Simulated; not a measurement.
Data:

SnS (rock salt), conventional cell a = 5.849 Å, b = 5.849 Å, c = 5.849 Å, α = 90.00°, β = 90.00°, γ = 90.00°. The calculation uses the primitive cell of 2 atoms, to which meshes and values per cell refer.

E(V) scan at fixed shape, V₀ the volume above. Symmetry pins the atoms to their sites.

Level of theory: PBE (plane waves to 420 eV, PAW, scalar-relativistic). k mesh 10×10×10 (Γ-centred), Fermi-Dirac smearing 0.05 eV. The energy includes the smearing's −TS. Compression counts positive. At this level the bands of SnS touch or barely overlap. SnS was relaxed with its symmetry unable to fall. The relaxation of SnS began in P3_121 and ended in this group. This is one of several known forms of SnS; the measured ambient cells at hand have space group No. 62. ΔE is measured from the relaxed starting cell.

The scan covers V/V₀ from 0.840 to 1.160 in 13 points.

What is the fitted pressure derivative B₀′?

4.1.

What bulk modulus B₀ follows from a third-order Birch-Murnaghan fit?

53.7 GPa.

(A scan under strain: stresses follow from slopes of the energy per volume, elastic moduli from its curvatures.)
